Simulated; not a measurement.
Does relaxation matter for the field gradients of PbS with phosphorus replacing S?

Start: a supercell of PbS (rock salt type, Fm-3m) built from a structure deposited in the COD (the entry's cell lengths or inner coordinates differ somewhat from later room-temperature determinations), with all atoms left at the host's positions.

Space group Fm-3m (No. 225); a = 17.7945 Å.

| site | Wyckoff | site symmetry | x | y | z |
| --- | --- | --- | --- | --- | --- |
| Pb1 | 32f | .3m | 0.3333 | 0.8333 | 0.8333 |
| Pb2 | 24e | 4m.m | 0.5000 | 0.0000 | 0.8333 |
| Pb6 | 48h | m.m2 | 0.8333 | 0.1667 | 0.0000 |
| Pb27 | 4a | m-3m | 0.0000 | 0.5000 | 0.5000 |
| P | 4b | m-3m | 0.5000 | 0.0000 | 0.0000 |
| S29 | 48i | m.m2 | 0.6667 | 0.1667 | 0.0000 |
| S32 | 32f | .3m | 0.8333 | 0.1667 | 0.1667 |
| S42 | 24e | 4m.m | 0.0000 | 0.5000 | 0.3333 |

One atom of each set is listed; the run and its k-mesh use a cell of 54 atoms with edges of 12.58, 12.58, 12.58 Å.

Computed with an electronic-structure code: DFT, PBE, plane waves and PAW, scalar-relativistic, 420 eV cutoff, Γ-centred 2×2×2 k-points, Fermi–Dirac smearing 0.01 eV, cell charge -1.

The largest force at the start is 0.57 eV/Å. Relaxing the ions at fixed cell moves them by 0.083 Å at most (atom 2, Pb) and 0.031 Å rms.

```tsv
site	moved (Å)	first shell before	first shell after	V_zz before (10²¹ V/m²)	η before
Pb1	0.013	6 S at 2.97 Å	6 S at 2.96–2.97 Å	-0.045	0.00
Pb2	0.083	5 S at 2.97 Å, 1 P at 2.97 Å	1 P at 2.88 Å, 5 S at 2.98–3.06 Å	-21.2	0.00
Pb6	0.020	6 S at 2.97 Å	6 S at 2.95–2.97 Å	2.02	0.25
P	0.000	6 Pb at 2.97 Å	6 Pb at 2.88 Å	0.00	–
S29	0.014	6 Pb at 2.97 Å	6 Pb at 2.96–2.98 Å	0.45	0.54
S32	0.008	6 Pb at 2.97 Å	6 Pb at 2.97 Å	-0.014	0.00
S42	0.011	6 Pb at 2.97 Å	6 Pb at 2.95–3.06 Å	-0.78	0.00
```

**Question.** How do the gradients change?

**Answer.** 

```csv
site,V_zz after,η after,change of V_zz
Pb1,<0.005,–,+0.05
Pb2,-19.66,0.00,+1.52
Pb6,1.77,0.49,-0.25
P,0.00,–,0.00
S29,-0.58,0.34,–
S32,0.074,0.00,+0.09
S42,-1.26,0.00,-0.48
```

The largest change of V_zz along a kept axis is on Pb2, from -21.2 to -19.66. In per cent, |V_zz| changes by -12 to -7 on Pb, +62 on S (all sites that start above 0.5). Where |V_zz| stays above 0.1 and the axes keep their order, η moves most on Pb6, from 0.25 to 0.49. On S29 the largest principal value lies along another axis in the second run, so the two V_zz can't be compared directly. Other sites without a gradient aren't listed.

The defect repeats with the cell of 54 atoms, so it feels its images: sites between two images don't show the values beside a lone defect, and zeros or small values of η there can come from the images' arrangement. A uniform background compensates the cell's charge. Spin–orbit coupling is left out, which by the program's warning shifts gradients at and beside heavy atoms such as Pb by some per cent, and by up to a factor of two.
Before: With a gap of 0.2 eV on this mesh, small gradients can still move by 0.1 × 10²¹ V/m² or more as the k-mesh gets denser. The neighbours have not yet relaxed around the defect (largest force 0.57 eV/Å), so a real crystal will differ.
After: The relaxation keeps the site symmetry m-3m of the start, so the impurity can't leave its site; a start off the site could end lower. With a gap of 0.3 eV on this mesh, small gradients can still move by 0.1 × 10²¹ V/m² or more as the k-mesh gets denser.

Timing: of two timed runs behind this (inputs of 54 atoms), the shorter took 37 s of wall time and the longer 95 s, on 4 threads of Intel Xeon Platinum 8488C (Sapphire Rapids). Launch command: `dft run input.yaml --threads 4 --pin off --max-ram 8192MiB --backend cpu --events-out ev --progress --plain --runs-dir out`. The machines were shared with other jobs. The program was a development build.
